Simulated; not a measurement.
# How far is this FeSi from the hull?

Theory: DFT PBE, scalar-relativistic, plane waves, PAW. All cells share a 420 eV cutoff and Γ-centred k meshes spaced at most about 0.3 Å⁻¹ (about 0.25 or finer for metals, 2π included). Spin is collinear in cells that carry moments; the others ran without spin or lost their moments.

The zero of energy is the elements' standard structures at the same level; no fitted shifts are applied.

These are static total energies at zero pressure. The magnetic state reached may not be the lowest.

The competitors are the elements and 6 reference phases of this chemical system (from databases or known types: Fe11Si5, Fe2Si, Fe3Si, Fe5Si3, FeSi, FeSi2), relaxed at the same level; other known phases may be missing.

The candidate was reached from: WC type (P-6m2).

```
Si Fe
1.0
     2.73591    0.00000    0.00000
    -1.36796    2.36937    0.00000
     0.00000    0.00000    3.50498
Si Fe
1 1
Direct
  0.00000 0.00000 0.00000
  0.66667 0.33333 0.50000
```

Task: Is it stable, and against what?

Result: Not the lowest form: another structure of the same formula lies lower. Its formation energy is -0.329 eV/atom. The lowest competing phase at this composition is this:

```tsv
phase	space group	source	share of atoms	ΔE_f (eV/atom)
FeSi	P2_13 (No. 198)	COD	1.0000	-0.511
```

The candidate lies 182 meV/atom above this phase. The candidate matches no cell in the subsets of the Crystallography Open Database and the Materials Project at hand. It is metastable at best. Whether it is a true minimum wasn't tested by phonons. It has the tungsten carbide type. It carries parallel moments up to 0.8 μB.
